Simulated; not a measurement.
Fields on a plane of ZnGeP2 (chalcopyrite)

```
ZnGeP2
1.0
   -2.71208     2.71208     5.35482
    2.71208    -2.71208     5.35482
    2.71208     2.71208    -5.35482
Zn Ge P
2 2 4
Direct
  0.75000   0.25000   0.50000
  0.00000   0.00000   0.00000
  0.25000   0.75000   0.50000
  0.50000   0.50000   0.00000
  0.12664   0.12500   0.50164
  0.62336   0.62500   0.49836
  0.37500   0.87336   0.99836
  0.87500   0.37664   0.00164
```

The slice is a (001) plane (indices of the conventional cell) through the point (0.875, 0.377, 0.002) (fractional), spanned by u = [101] and v = [011] in vectors of this cell: u (5.42 Å) and v (5.42 Å, at 90° to u). It covers one period; positions are fractions (u, v).

Atoms on it: P at (0.50, 0.50); P at (0.00, 0.00).

Method: PBEsol (plane waves to 420 eV, PAW, scalar-relativistic). k mesh 9×9×9. Inside the PAW spheres the values are not all-electron values, and peaks at nuclei hang on which shells count as valence. Relaxed ZnGeP2 has the space group of a phase filed in the COD or a table of measured cells, and wasn't matched to it further. The PAW data are the program's earlier set. ZnGeP2 was relaxed with its symmetry unable to fall.

```
|+*%@@@%#*=-:..     ..:-=*#%@@@%*|
|%%@@@@%#*=-::.     .::-=*#%@@@@%|
|@@@@@%#*+=--:...  ..:--=+*#%@@@@|
|@@@@@%#*+==-::.....::-==+*#%@@@@|
|@@@%%#**+==--:::::::--==+**#%%@@|
|%%%##**++===---------===++**##%%|
|###***++++=============++++***##|
|**+++++++++++++++++++++++++++++*|
|=======++++****###****++++======|
|----====++**##%%%%%##**++====---|
|:::---==+**#%%@@@@@%%#**+==---::|
|...::-==+*#%%@@@@@@@%%#*+==-::..|
| ...:--=+*#%@@@@@@@@@%#*+=--:...|
|   .::-=+#%@@@@%%%@@@@%#+=-::.  |
|   ..:-=*#%@@@%*+*%@@@%#*=-:..  |
|   ..:-=*#%@@@#=:=#@@@%#*=-:..  |
|   ..:-+*#%@@@%*=*%@@@%#*+-:..  |
|   .:-=+*#%@@@@%#%@@@@%#*+=-:.  |
|....:-=+*#%%@@@@@@@@@%%#*+=-:...|
|.:::--=+**#%@@@@@@@@@%#**+=--:::|
|::---==++*##%%@@@@@%%##*++==---:|
|--====+++**##%%%%%%%##**+++====-|
|+++++++++****#######****++++++++|
|*****++++++***********++++++****|
|####****+++++++++++++++++****###|
|%%%###**+++===========+++**###%%|
|@@@%%##*++==---------==++*##%%@@|
|@@@@@%#**+=--:::::::--=+**#%@@@@|
|@@@@@%%#*+=-::.....::-=+*#%%@@@@|
|#%@@@@%#*+=-:..   ..:-=+*#%@@@@%|
|=*%@@@%#*+-:..     ..:-+*#%@@@%*|
|:=#@@@%#*=-:..     ..:-=*#%@@@#=|
```
Scale: ten equal steps from -1.68 (start of ' ') to -0.15 (end of '@'), in the order ' .:-=+*#%@'. Values: log₁₀ of the valence density in e/Å³. The map has 32 points along u (one character each, u = 0 at the left) and 32 along v (v = 0 in the bottom row). The scale is logarithmic, as a density can span decades between atoms and voids.

```tsv
v \ u	0.00	0.12	0.25	0.38	0.50	0.62	0.75	0.88
0.88	0.76	0.85	0.41	0.09	0.05	0.09	0.41	0.85
0.75	0.56	0.38	0.21	0.37	0.54	0.37	0.21	0.38
0.62	0.05	0.09	0.40	0.85	0.78	0.85	0.40	0.09
0.50	0.01	0.06	0.54	0.72	x	0.72	0.54	0.06
0.38	0.05	0.10	0.43	0.79	0.59	0.79	0.43	0.10
0.25	0.47	0.44	0.31	0.45	0.49	0.45	0.32	0.44
0.12	0.61	0.79	0.43	0.11	0.06	0.11	0.43	0.79
0.00	x	0.71	0.54	0.06	0.01	0.06	0.54	0.71
```

Values: electron localisation function (ELF). Points within 0.5 Å of a nucleus are blanked (x), as the pseudised field means little there.
